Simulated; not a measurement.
FSi2:
```
CELL_PARAMETERS angstrom
      3.90345     0.00000     0.00000
     -1.95172     3.38048     0.00000
      0.00000     0.00000    40.00000
ATOMIC_POSITIONS crystal
  Si 0.66667 0.33333 0.45183
  Si 0.00000 0.00000 0.47045
  Si 0.00000 0.00000 0.52955
  Si 0.33333 0.66667 0.54817
  F  0.66667 0.33333 0.41130
  F  0.33333 0.66667 0.58870
```
Free-standing layer in the xy plane with vacuum along z and no interaction between images.

Relaxed with PBE.

All from PBE in a plane-wave PAW code, unless another level is named. Give the hole effective mass, in the valley at Γ.

band 1: 0.91 mₑ; band 2: 0.13 mₑ.

Predict the electron affinity (Kohn–Sham).

5.41 eV.

And the ionisation potential (Kohn–Sham)?

6.54 eV.

Space group P-3m1 (diamond (111) sheet of 2 bilayers). The layer was typed in or built on a layer type; whether it exists free-standing was not checked. The PBE relaxation kept the symmetry of its start; its stability against distortions is not shown here.

Potentials: the later of the program's two PAW sets.

Edges and masses are those of Kohn–Sham bands, whose gap is no quasiparticle gap.
